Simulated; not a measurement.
## EuZn3 (AuCu3-type structure)

Method: PBE+U (U_eff = 7 eV on Eu 4f), scalar-relativistic; collinear spin; PAW, 420 eV, Γ-centred 6×6×6 mesh, 0.05 eV Gaussian smearing. The datasets are the program's generated set soft_2.

```
Eu Zn
1.0
     4.47331    0.00000    0.00000
     0.00000    4.47331    0.00000
     0.00000    0.00000    4.47331
Eu Zn
1 3
Direct
  0.00000 0.00000 0.00000
  0.00000 0.50000 0.50000
  0.50000 0.50000 0.00000
  0.50000 0.00000 0.50000
```

This is a trial structure made by placing the elements on a prototype's sites, so it needn't be the stable form.

Magnetic state: ferromagnetic, site spin moments Eu 6.96; Zn 0.06 μB.

The pressure at this geometry is 0.1 GPa.

Q: Which orbitals carry the states at the Fermi level, and how many states are there?

A: Within 0.1 eV of it: Eu 5d 83 % (shares among the projected shells, which hold 70 % of the states there; no valence p shell of Eu is among them). The density of states at the Fermi level is about 2.4 states/eV per cell, averaged over 0.3 eV.

Density of states (tetrahedra, averaged over 0.3 eV; states/eV per cell of 4 atoms; energy in eV from the Fermi level; projections on Löwdin-orthogonalised atomic orbitals, summed over sites):

```csv
E,total,Zn 3d up,Zn 3d down,Eu 4f up,Zn 4s,Eu 5d up
-7.60,0.0,0.0,0.0,0.0,0.0,0.0
-7.30,15.3,8.8,6.0,0.0,0.3,0.1
-7.00,67.2,32.2,33.9,0.0,0.4,0.2
-6.70,18.0,8.2,9.5,0.0,0.2,0.0
-6.40,0.6,0.1,0.1,0.0,0.2,0.0
-6.10,0.7,0.1,0.0,0.0,0.4,0.0
-5.80,0.8,0.0,0.0,0.0,0.5,0.1
-5.50,1.0,0.0,0.0,0.0,0.7,0.1
-5.20,1.1,0.0,0.0,0.0,0.7,0.1
-4.90,1.0,0.0,0.0,0.0,0.6,0.1
-4.60,0.8,0.0,0.0,0.0,0.4,0.1
-4.30,0.7,0.0,0.0,0.0,0.4,0.1
-4.00,0.9,0.0,0.0,0.0,0.5,0.1
-3.70,1.4,0.0,0.0,0.1,0.7,0.2
-3.40,1.8,0.0,0.0,0.2,0.9,0.2
-3.10,2.8,0.1,0.0,0.7,1.3,0.3
-2.80,5.2,0.0,0.0,3.7,0.9,0.1
-2.50,18.9,0.1,0.0,17.3,0.8,0.2
-2.20,1.8,0.0,0.0,0.7,0.6,0.2
-1.90,1.3,0.0,0.0,0.2,0.5,0.2
-1.60,1.3,0.0,0.0,0.1,0.5,0.3
-1.30,0.9,0.0,0.0,0.0,0.3,0.2
-1.00,1.2,0.0,0.0,0.0,0.2,0.4
-0.70,1.6,0.0,0.0,0.0,0.2,0.4
-0.40,2.0,0.0,0.0,0.0,0.2,0.5
-0.10,2.3,0.0,0.0,0.0,0.1,1.0
0.20,2.9,0.0,0.0,0.0,0.1,1.2
0.50,3.0,0.0,0.0,0.0,0.1,0.7
0.80,2.2,0.0,0.0,0.0,0.1,0.4
1.10,1.6,0.0,0.0,0.0,0.1,0.4
1.40,1.6,0.0,0.0,0.0,0.2,0.3
1.70,1.9,0.0,0.0,0.0,0.4,0.2
2.00,1.0,0.0,0.0,0.0,0.2,0.1
2.30,1.3,0.0,0.0,0.0,0.1,0.3
2.60,1.8,0.0,0.0,0.0,0.2,0.3
2.90,2.4,0.0,0.0,0.0,0.3,0.4
3.20,2.0,0.0,0.0,0.0,0.2,0.4
3.50,2.0,0.0,0.0,0.0,0.2,0.4
3.80,2.6,0.0,0.0,0.0,0.3,0.7
4.10,2.8,0.0,0.0,0.0,0.2,1.1
```

Scalar-relativistic only: spin–orbit splittings of the heavy atoms' levels are missing. Site moments are of spin, integrated over atomic spheres. The moments were started parallel, and the real magnetic order may be another.

Cost: of two timed runs behind this (inputs of 4 atoms), the shorter took 5 s of wall time and the longer 25 s, on 2 threads of Arm Neoverse V2. For example: PBE+U single point, 5 s. Launch command: `dft run input.yaml --threads 2 --pin off --max-ram 2662MiB --backend cpu --events-out ev --progress --plain --runs-dir out`. The hosts were shared with other jobs. The program was a development build.
